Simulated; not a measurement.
Input and command of a calculation (plane waves; scalar-relativistic PAW potentials unless the input names others):

```yaml
crystal:
  lattice:
    - [5.3704699528, 0.0, 0.0]
    - [-2.6852349764, 4.6509634094, 0.0]
    - [0.0, 0.0, 4.3053361334]
  atoms:
    - { symbol: Fe, position: [0.311532885, 0.1557664425, 0.75], spin: 2.89 }
    - { symbol: Fe, position: [0.8442335575, 0.1557664425, 0.75], spin: 2.89 }
    - { symbol: Fe, position: [0.8442335575, 0.688467115, 0.75], spin: 2.89 }
    - { symbol: Fe, position: [0.688467115, 0.8442335575, 0.25], spin: 2.89 }
    - { symbol: Fe, position: [0.1557664425, 0.8442335575, 0.25], spin: 2.89 }
    - { symbol: Fe, position: [0.1557664425, 0.311532885, 0.25], spin: 2.89 }
    - { symbol: Au, position: [0.6666666667, 0.3333333333, 0.25] }
    - { symbol: Au, position: [0.3333333333, 0.6666666667, 0.75] }
basis:
  ecutwfc: 420
kpoints:
  mp_grid: { grid: [12, 12, 10] }
hamiltonian:
  xc: pbe
  hubbard: { sites: [{ species: Au, l: d, u_eff: 20.0 }] }
scf:
  occupations: { method: gaussian, width: 0.1 }
  max_iter: 50
output:
  forces: true
  eigenvalues: true
  stress: true
magnetization:
  spin_polarized: true
```

```bash
dft run input.yaml --threads 1 --pin off --max-ram 2560MiB --backend cpu --events-out ev --progress --plain --runs-dir out
```

Abridged log:
```
Basis set: ecut = 420 eV, 2097 PW (Γ), exchange–correlation on 72×72×60 points (8 copies of the dense FFT grid, shifted against one another)
Bands: 91, of which v1, the nominal top of the filled ones, is band 67 counted from 1 (66 counted from 0)
Symmetry: 24 space group operations
k-points: 114 of 1440
SCF iter   1: F=—  HF=-53186.991468 eV  |F-HF|=—  |Δ(HF+E_count)|=         —  Δρ=9.79e-2 (↑8.43e-2 ↓9.79e-2) dr2=5.35e1  dr2_m=2.99e-1  M=15.044 μB ∫|m|=15.244 μB  β_m=0.30  ethr=3.10e-3  ⟨swp⟩=4.9  Hψ=63020  notcnv=0  defer=617
spin=Collinear: Kerker preconditioning applied to the charge; magnetization (m = ρ↑ − ρ↓) channel mixes plain (no charge-response kernel on spin).
SCF iter   2: F=—  HF=-53180.055174 eV  |F-HF|=—  |Δ(HF+E_count)|=    6.94e0  Δρ=4.04e-2 (↑3.49e-2 ↓4.04e-2) dr2=1.68e1  dr2_m=1.53e-1  M=15.347 μB ∫|m|=15.683 μB  β_m=1.00  ethr=3.10e-3  ⟨swp⟩=3.4  Hψ=42345  notcnv=0  defer=2550
SCF iter   3: F=—  HF=-53177.751743 eV  |F-HF|=—  |Δ(HF+E_count)|=    2.30e0  Δρ=2.39e-2 (↑2.19e-2 ↓2.39e-2) dr2=6.08e0  dr2_m=3.36e-2  M=15.343 μB ∫|m|=16.045 μB  β_m=1.00  ethr=3.10e-3  ⟨swp⟩=2.2  Hψ=33466  notcnv=0  defer=2530
SCF iter   4: F=—  HF=-53176.288469 eV  |F-HF|=—  |Δ(HF+E_count)|=    1.46e0  Δρ=1.39e-2 (↑1.05e-2 ↓1.39e-2) dr2=4.63e-1  dr2_m=3.63e-2  M=15.621 μB ∫|m|=16.397 μB  β_m=1.00  ethr=3.10e-3  ⟨swp⟩=3.0  Hψ=32186  notcnv=0  defer=2524
SCF iter   5: F=—  HF=-53176.228451 eV  |F-HF|=—  |Δ(HF+E_count)|=   6.00e-2  Δρ=5.88e-3 (↑4.60e-3 ↓5.88e-3) dr2=8.21e-2  dr2_m=4.28e-3  M=15.731 μB ∫|m|=16.534 μB  β_m=1.00  ethr=3.46e-4  ⟨swp⟩=2.0  Hψ=41022  notcnv=0  defer=2508
SCF iter   6: F=—  HF=-53176.236507 eV  |F-HF|=—  |Δ(HF+E_count)|=   8.06e-3  Δρ=2.22e-3 (↑2.22e-3 ↓2.07e-3) dr2=6.92e-3  dr2_m=7.68e-4  M=15.767 μB ∫|m|=16.583 μB  β_m=0.30  ethr=6.13e-5  ⟨swp⟩=2.0  Hψ=32327  notcnv=0  defer=2506
Mixer restart at iter 6: flushing history
spin-set hold released at iteration 6 (site moments contracting): the magnetisation degrees of freedom join the quasi-Newton model from the next iteration; the mixer history was flushed
SCF iter   7: F=—  HF=-53176.270109 eV  |F-HF|=—  |Δ(HF+E_count)|=   3.36e-2  Δρ=1.96e-3 (↑1.96e-3 ↓1.73e-3) dr2=4.23e-3  dr2_m=1.19e-3  M=15.791 μB ∫|m|=16.611 μB  β_m=0.65  ethr=5.17e-6  ⟨swp⟩=2.3  Hψ=31327  notcnv=0  defer=2506
SCF iter   8: F=—  HF=-53176.307476 eV  |F-HF|=—  |Δ(HF+E_count)|=   3.74e-2  Δρ=1.24e-3 (↑1.24e-3 ↓6.93e-4) dr2=7.20e-4  dr2_m=7.56e-4  M=15.866 μB ∫|m|=16.700 μB  β_m=0.82  ethr=3.15e-6  ⟨swp⟩=2.0  Hψ=35844  notcnv=0  defer=2506
SCF iter   9: F=—  HF=-53176.308018 eV  |F-HF|=—  |Δ(HF+E_count)|=   5.42e-4  Δρ=8.90e-4 (↑6.95e-4 ↓8.90e-4) dr2=1.69e-3  dr2_m=1.84e-5  M=15.887 μB ∫|m|=16.724 μB  β_m=0.62  ethr=5.37e-7  ⟨swp⟩=2.0  Hψ=32999  notcnv=0  defer=2506
SCF iter  10: F=—  HF=-53176.307676 eV  |F-HF|=—  |Δ(HF+E_count)|=   3.42e-4  Δρ=2.01e-4 (↑1.25e-4 ↓2.01e-4) dr2=1.76e-5  dr2_m=2.24e-5  M=15.886 μB ∫|m|=16.724 μB  β_m=0.81  ethr=5.37e-7  ⟨swp⟩=2.0  Hψ=30442  notcnv=0  defer=2506
SCF iter  11: F=—  HF=-53176.307698 eV  |F-HF|=—  |Δ(HF+E_count)|=   2.23e-5  Δρ=1.24e-4 (↑9.19e-5 ↓1.24e-4) dr2=3.54e-5  dr2_m=5.39e-7  M=15.890 μB ∫|m|=16.728 μB  β_m=0.91  ethr=1.31e-8  ⟨swp⟩=2.0  Hψ=33778  notcnv=0  defer=2506
SCF iter  12: F=—  HF=-53176.307692 eV  |F-HF|=—  |Δ(HF+E_count)|=   5.72e-6  Δρ=1.18e-5 (↑1.01e-5 ↓1.18e-5) dr2=2.91e-7  dr2_m=7.40e-9  M=15.890 μB ∫|m|=16.729 μB  β_m=0.95  ethr=1.31e-8  ⟨swp⟩=2.0  Hψ=23671  notcnv=0  defer=2506
SCF iter  13: F=-53176.307692 eV  HF=-53176.307692 eV  |F-HF|=5.47e-8  |Δ(HF+E_count)|=   1.86e-7  Δρ=5.82e-6 (↑5.82e-6 ↓5.39e-6) dr2=8.59e-8  dr2_m=2.01e-9  M=15.890 μB ∫|m|=16.729 μB  ethr=7.46e-11  ⟨swp⟩=10.8  Hψ=98640  notcnv=0
SCF 1 converged in 13 iterations: F = -53176.307692 eV  dr2 = 8.59e-8
SCF converged after 13 iterations
Magnetization: 15.8901 μB (74.9451 up, 59.0549 down)
Absolute magnetization: 16.7340 μB (∫|ρ↑−ρ↓|, with the PAW one-centre terms)
Spin contamination: 0.3526 ħ² per cell (⟨S²⟩ above its minimum at these occupations)
Per-site moments (μB) at R_I (Å): [(2.67147458, 1.03521701), (2.67147458, 1.03521701), (2.67147458, 1.03521701), (2.67147458, 1.03521701), (2.67147458, 1.03521701), (2.67147458, 1.03521701), (-0.02324637, 1.10844878), (-0.02324637, 1.10844878)]
Free energy (F): -53176.307692 eV
Harris-Foulkes:  -53176.307692 eV  (|F-HF|=5.47e-8)
Internal energy: -53176.258740 eV  (E = F + TS)
E sigma→0 (E₀):  -53176.283216 eV
Entropy (-TS):   -0.048952 eV (-6.119 meV/atom)
Fermi energy:    18.102093 eV
--- Forces (eV/Å), atoms counted from 1 ---
  atom   1  Fe    -0.30223212    -0.17449380     0.00000000
  atom   2  Fe     0.30223212    -0.17449380     0.00000000
  atom   3  Fe     0.00000000     0.34898759     0.00000000
  atom   4  Fe     0.30223212     0.17449380     0.00000000
  atom   5  Fe    -0.30223212     0.17449380     0.00000000
  atom   6  Fe     0.00000000    -0.34898759     0.00000000
  atom   7  Au     0.00000000     0.00000000     0.00000000
  atom   8  Au     0.00000000     0.00000000     0.00000000
--- Stress (GPa, compression-positive) ---
        8.931266       0.000000       0.000000
        0.000000       8.931266       0.000000
        0.000000       0.000000       6.528373
  P = ⅓ Tr σ = 8.1303 GPa (81.303 kbar)
Occupation matrices written to <dir>
```

Q: What should be changed?

A: The fault is an enormous or negative U (hamiltonian.hubbard: not typed → {"sites": [{"species": "Au", "l": "d", "u_eff": 20.0}]}, the first being the value of the sound run). Setting it back cures it. The run converged all the same, with an energy at zero smearing 505 meV/atom above the reference's (the Hamiltonian itself differs), pressure 8.13 GPa, largest force 0.349 eV/Å, no gap on the mesh, so convergence alone doesn't show that an input is right. A reference run on usual settings, whose relaxation ended at this geometry, converged, and the end of its own relaxation has pressure 0.00 GPa, largest force 0.000 eV/Å, no gap on the mesh.

It took 4.2 min on 1 thread of Arm Neoverse V1, with other jobs on the host, peak memory 2 GiB.